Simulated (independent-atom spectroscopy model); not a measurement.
Microprobe k-ratios of TaSeS

Material: TaSeS, density 7.421 g/cm³ (from a DFT-relaxed cell). Simulated microprobe data: single-scattering Monte Carlo (8000 tracks, Dirac elastic cross sections, Joy-Luo stopping), k-ratios against notional pure-element standards, absorption on the way out, no fluorescence or Coster-Kronig feeding. H to Be give no line.

Beam 25 keV at normal incidence, take-off angle 52.5°.

```csv
line,mass share (%),k-ratio,k / mass fraction,escaping fraction,mean depth (nm)
Ta Lα,62.0,0.580,0.94,0.95,440
Se Lα,27.0,0.232,0.86,0.50,580
S Kα,11.0,0.0567,0.52,0.37,560
```

Run: 1.1 s of CPU time on 1 thread of Intel(R) Xeon(R) Processor @ 2.60GHz (shared host), peak memory 0.87 GiB. The time includes the standards where they had not yet been cached.
